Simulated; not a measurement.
Relaxed TiSi2 (C54 type, space group Fddd):

```
CELL_PARAMETERS angstrom
      0.00000     4.13243     4.28241
      2.40310     0.00000     4.28241
      2.40310     4.13243     0.00000
ATOMIC_POSITIONS crystal
  Si 0.66301 0.33699 0.66301
  Si 0.33699 0.66301 0.33699
  Si 0.58699 0.91301 0.58699
  Si 0.91301 0.58699 0.91301
  Ti 0.00000 0.00000 0.00000
  Ti 0.25000 0.25000 0.25000
```

Scan: atom 6 (Ti, nearest neighbour Si at 2.558 Å; its periodic images, 4.8 Å or more away, move with it) is displaced along Cartesian x, direction (1.000, 0.000, 0.000) in Cartesian axes, by s. The other atoms stay.

Method: PBE (plane waves to 420 eV, PAW, scalar-relativistic). k mesh 10×10×10 (Γ-centred), Fermi-Dirac smearing 0.05 eV. Energies are smeared free energies. With partly filled bands, energies and forces of such displacements shift with the k mesh and the smearing. The PAW data are the program's earlier set. TiSi2 is run without spin polarisation. TiSi2 was relaxed with its symmetry unable to fall. ΔE is measured from the undisplaced structure.

The scan covers s from -0.260 to 0.260 Å in 11 points.

### Question
Is this a single well or a double well?

### Answer
A single well with its minimum at or next to zero displacement.

### Question
Is the energy the same for equal positive and negative displacements?

### Answer
Even: the same for both signs. With its periodic images moving along, the atom's site symmetry in this cell is 222.

### Question
What is the force constant k = d²E/ds² of this move at s = 0?

### Answer
12.6 eV/Å².

(A displaced cell: forces are minus the slopes of the energy, force constants its curvatures, and phonons follow from these.)
